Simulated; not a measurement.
An input:

Input:
```yaml
crystal:
  lattice:
    - [6.2866472984, 0.0, 0.0]
    - [0.0, 3.4390009069, 0.0]
    - [-0.8384389393, 0.0, 13.3546752071]
  atoms:
    - { symbol: Te, position: [0.5582741324, 0.75, 0.3474877591] }
    - { symbol: Te, position: [0.4417258676, 0.25, 0.6525122409] }
    - { symbol: Te, position: [0.5861117863, 0.25, 0.1047270468] }
    - { symbol: Te, position: [0.4138882137, 0.75, 0.8952729532] }
    - { symbol: Te, position: [0.0936918504, 0.75, 0.1529313703] }
    - { symbol: Te, position: [0.9063081496, 0.25, 0.8470686297] }
    - { symbol: Mo, position: [0.3203934313, 0.75, 0.5067676851] }
    - { symbol: Mo, position: [0.6796065687, 0.25, 0.4932323149] }
    - { symbol: Te, position: [0.0563029101, 0.25, 0.3949166626] }
    - { symbol: Te, position: [0.9436970899, 0.75, 0.6050833374] }
    - { symbol: Mo, position: [0.1815887236, 0.25, 0.007874827] }
    - { symbol: Mo, position: [0.8184112764, 0.75, 0.992125173] }
kpoints:
  mp_grid: { grid: [7, 12, 3] }
  band_path:
    path:
      - [[0.0, 0.0, 0.0], [0.0, 0.5, 0.0], [0.0, 0.5, 0.5], [0.0, 0.0, 0.5], [0.0, 0.0, 0.0], [-0.5, 0.0, 0.5], [-0.5, 0.5, 0.5], [0.0, 0.5, 0.0], [-0.5, 0.5, 0.0], [-0.5, 0.0, 0.0], [0.0, 0.0, 0.0]]  # Γ-Z-D-B-Γ-A-E-Z-C_2-Y_2-Γ
    npoints: 11
basis: { xc_grid: 2 }
hamiltonian:
  xc: lda
  pseudopotentials: { paw: { folder: ./paw }, kind: paw }
scf:
  n_extra_bands: 24
  convergence: { dr2_threshold: 0.0000000001 }
  occupations: { method: gaussian, width: 0.05 }
checkpoint: { write: metal.run }
output:
  forces: true
  stress: true
  eigenvalues: true
  cutoff_correction: 700 eV
  dos:
    e_range: [-15.0, 12.0]
    de: 0.05
    nscf_kmesh: { grid: [10, 18, 5] }
    projected: { site_lists: { cell: [Mo, Te] } }
```

### Question
How many symmetry operations and irreducible k-points will the run report?

### Answer
4 operations, 77 of 252 k-points.

### Question
With a cutoff of 420 eV, how many plane waves at Γ?

### Answer
5643.

It took roughly 14 core-minutes on shared server cores.

Space group P2_1/m. The workflow started from an entry of the Crystallography Open Database (COD), which files this formula under 2 space groups. It is not the phase usual at ambient conditions (space group No. 194). The LDA relaxation kept the symmetry of its start; whether a distortion lowers the energy is not shown. The run is not spin-polarised. A crystal of weakly bound layers computed without a dispersion correction: the cell and the soft elastic constants depend strongly on that. Spin–orbit coupling is left out wherever it is not named.

Potentials: the earlier of the program's two PAW sets. The files were generated under PBE; for other functionals the program regenerates the frozen cores, and for LDA and PBEsol the local potential too.

The program is a plane-wave DFT code.
